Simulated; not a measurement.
A starting guess for YN:

```
CELL_PARAMETERS angstrom
      0.00000     2.35727     2.35727
      2.35727     0.00000     2.35727
      2.35727     2.35727     0.00000
ATOMIC_POSITIONS crystal
  N  0.00000 0.00000 0.00000
  Y  0.50000 0.50000 0.50000
```

Task: What pressure does PBEsol (plane waves, PAW) find here?

Result: 18.3 GPa.

Task: Cell and atoms are relaxed under the start's symmetry. What changes?

Result: The volume grows by 9.3 % and the energy changes by -65 meV/atom; space group Fm-3m. Structure at the end of this first relaxation, on a 9×9×9 k-mesh:
```
CELL_PARAMETERS angstrom
      0.00000     2.42826     2.42826
      2.42826     0.00000     2.42826
      2.42826     2.42826     0.00000
ATOMIC_POSITIONS crystal
  N  0.00000 0.00000 0.00000
  Y  0.50000 0.50000 0.50000
```

The PBEsol relaxation kept the symmetry of its start. No spin polarisation was allowed.

Potentials: the later of the program's two PAW sets.
